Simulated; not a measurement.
LiTaO3:
```xyz
10
Lattice="2.5694 1.4835 4.5887 -2.5694 1.4835 4.5887 0.0000 -2.9669 4.5887" Properties=species:S:1:pos:R:3 pbc="T T T"
Li     0.0000     0.0000     3.8838
Li     0.0000     0.0000    10.7668
Ta     0.0000     0.0000    13.7529
Ta     0.0000     0.0000     6.8699
O      1.0074    -1.3153     7.8329
O     -1.6428    -0.2148     7.8329
O      0.6354     1.5301     7.8329
O     -0.6354    -1.4368     5.5386
O      1.5620     0.1681     5.5386
O     -0.9266     1.2687     5.5386
```

The unnamed program at the PBEsol level (PAW) gives a gap of 3.79 eV without spin–orbit coupling, maximum off the standard path, at k = (0.135, 0.167, 0.177) in fractions of the reciprocal vectors, minimum at Γ.

Question: What happens when spin–orbit coupling is switched on?

Answer: The gap drops by 0.12 eV, to 3.67 eV; maximum on the Γ–T line, 33 % of the way from Γ, minimum on the Γ–T line, 3 % of the way from Γ.

Space group R3c. Symmetry was held in the PBEsol relaxation. The run is not spin-polarised.

Potentials: the earlier of the program's two PAW sets. The files were generated under PBE; for other functionals the program regenerates the frozen cores, and for LDA and PBEsol the local potential too.
